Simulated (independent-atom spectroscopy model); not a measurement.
X-ray reflectivity of NbN / InP

Simulated: specular X-ray reflectivity by Parratt recursion with Névot-Croce roughness and Henke factors; no beam divergence or background; θ is the grazing angle of incidence, not 2θ. Photon energy 6930.3 eV; layers from the top.

```
layer  density (g/cm³)  thickness (nm)  roughness of its top (nm)
  NbN             8.25            14.4                       0.75
  InP             4.81       substrate                       0.62
```

(θ (°), log₁₀ R): (0.100, -0.01), (0.150, -0.02), (0.200, -0.03), (0.250, -0.04), (0.300, -0.05), (0.350, -0.08), (0.400, -0.13), (0.450, -0.25), (0.500, -0.57), (0.550, -1.30), (0.600, -1.72), (0.650, -1.49), (0.700, -1.54), (0.750, -1.83), (0.800, -2.35), (0.850, -2.84), (0.900, -2.58), (0.950, -2.41), (1.000, -2.46), (1.050, -2.68), (1.100, -3.12), (1.150, -3.70), (1.200, -3.56), (1.250, -3.27), (1.300, -3.20), (1.350, -3.31), (1.400, -3.61), (1.450, -4.15), (1.500, -4.67), (1.550, -4.24), (1.600, -3.99), (1.650, -3.96), (1.700, -4.10), (1.750, -4.45), (1.800, -5.10), (1.850, -5.58), (1.900, -4.96), (1.950, -4.72), (2.000, -4.71), (2.050, -4.87), (2.100, -5.25), (2.150, -6.04), (2.200, -6.53), (2.250, -5.72), (2.300, -5.47), (2.350, -5.47), (2.400, -5.65), (2.450, -6.04), (2.500, -6.92), (2.550, -7.47), (2.600, -6.51), (2.650, -6.26), (2.700, -6.26), (2.750, -6.44), (2.800, -6.83), (2.850, -7.65), (2.900, -8.14), (2.950, -7.32), (3.000, -7.08), (3.050, -7.08)

The reflectivity stays below one half from 0.5° on. Away from its ends the grid shows 8 minima deeper than 0.02 in log₁₀ R, and log₁₀ R is -7.1 at 3.05°.
